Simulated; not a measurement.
Clean, relaxed (111) surface of Pt, space group Fm-3m (No. 225) (top face towards +c; atoms held fixed, by place in the list: 1, 2):

```
CELL_PARAMETERS angstrom
2.77049 0.00000 0.00000
-1.38524 2.39931 0.00000
0.00000 0.00000 23.78628
ATOMIC_POSITIONS crystal
Pt 0.66667 0.33333 0.35735
Pt 0.33333 0.66667 0.45245
Pt 0.00000 0.00000 0.54647
Pt 0.66667 0.33333 0.64178
```

Computed with an electronic-structure code, DFT PBEsol, scalar-relativistic, plane waves, PAW. Settings: cutoff 420 eV, Γ-centred mesh 12×12×1 on the computed 4-atom cell, Gaussian smearing of 0.10 eV; no spin polarisation. A dipole correction removes the field between periodic images along c.

CH is adsorbed on the top face, one adsorbate per 6.6 Å², and relaxed from 3 starting sites (fractions of a and b). E_ads counts from the clean slab and the free adsorbate (spin-polarised where it has unpaired electrons); negative means bound. Heights count from the highest slab atom after relaxation. Δφ is the top face's. Δp counts per cell along +c. Bonded neighbours lie within 1.25 times the sum of covalent radii (1.35 for H) and, on that scale, within 12 % of the closest. With the adsorbate the cell is lengthened along c to keep the vacuum.

```json
{"start": "top (Pt) at (0.67, 0.33)", "ends at": "(0.67, 0.33), 1 bonded neighbour (Pt)", "E_ads (eV)": "-4.24", "height (Å)": "1.83", "shortest contact": "C–Pt 1.83 Å", "Δφ (eV)": "-3.24", "Δp (e·Å)": "+0.121", "whole?": "yes"}
{"start": "hollow (Pt-Pt-Pt) at (0.00, 0.00)", "ends at": "(0.00, 0.00), 3 bonded neighbours (Pt)", "E_ads (eV)": "-6.16", "height (Å)": "1.15", "shortest contact": "C–Pt 1.97 Å", "Δφ (eV)": "-3.38", "Δp (e·Å)": "+0.124", "whole?": "yes"}
{"start": "bridge (Pt-Pt) at (0.17, 0.83)", "ends at": "(0.33, 0.67), 3 bonded neighbours (Pt)", "E_ads (eV)": "-6.33", "height (Å)": "1.14", "shortest contact": "C–Pt 1.97 Å", "Δφ (eV)": "-3.16", "Δp (e·Å)": "+0.115", "whole?": "yes"}
```

Among the sites tried, the lowest end comes from the bridge (Pt-Pt) at (0.17, 0.83) start; other sites may lie lower.

Each end is the local minimum or symmetric point that its start leads to. The slab is only 6.8 Å thick, so the energies aren't converged with thickness.

The adsorbed runs have no spin polarisation, so weakly bound open-shell ends lie too high.

Wall time of the runs, where recorded: PBEsol cell relaxation, 7.7 s on one thread; PBEsol relaxation (5 runs, 2 to 6 atoms), 16 s to 3.4 min each on 1 to 2 threads. They ran on Intel Xeon Platinum 8375C (Ice Lake) or Intel Xeon Platinum 8488C (Sapphire Rapids), where recorded. Launch command of the longest: `dft run input.yaml --threads 2 --pin off --max-ram 5120MiB --backend cpu --events-out ev --progress --plain --runs-dir out`. Each time covers all that its run computed. Some hosts were shared, and the program was a development build.
